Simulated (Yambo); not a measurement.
```
CELL_PARAMETERS angstrom
      2.52239    -4.33352     0.00000
      2.52239     4.33352     0.00000
     -0.23902     0.00000     8.31662
ATOMIC_POSITIONS crystal
  O  0.44556 0.78956 0.02452
  O  0.78956 0.44556 0.52452
  O  0.58511 0.68571 0.31444
  O  0.68571 0.58511 0.81444
  O  0.44001 0.11363 0.27499
  O  0.11363 0.44001 0.77499
  O  0.54025 0.01095 0.73455
  O  0.01095 0.54025 0.23455
  Si 0.77937 0.36993 0.71172
  Si 0.36993 0.77937 0.21172
  Si 0.44621 0.70809 0.83748
  Si 0.70809 0.44621 0.33748
```

Response from Yambo on PBEsol (pw.x of Quantum ESPRESSO, ONCV potentials, without SOC) bands: 4×4×2 mesh, 138 bands, 3 Ry local-field block, 0.2 eV broadening.

Question: Give the static electronic dielectric constant without and with local fields along each axis.

Answer: 
| field along | ε(0), independent particles | ε(0), RPA with local fields | refractive index √ε |
|---|---|---|---|
| x | 2.29 | 2.14 | 1.46 |
| y | 2.29 | 2.14 | 1.46 |
| z | 2.30 | 2.15 | 1.47 |
Electronic (clamped-ion) response only. PBEsol gaps are usually too small, which raises these values. Convergence of the RPA response with its 4×4×2 mesh was not tested. x, y and z are Cartesian axes of the cell as given.

Geometry of the Materials Project entry, not relaxed at this level.

This is not the ordinary phase of the substance.
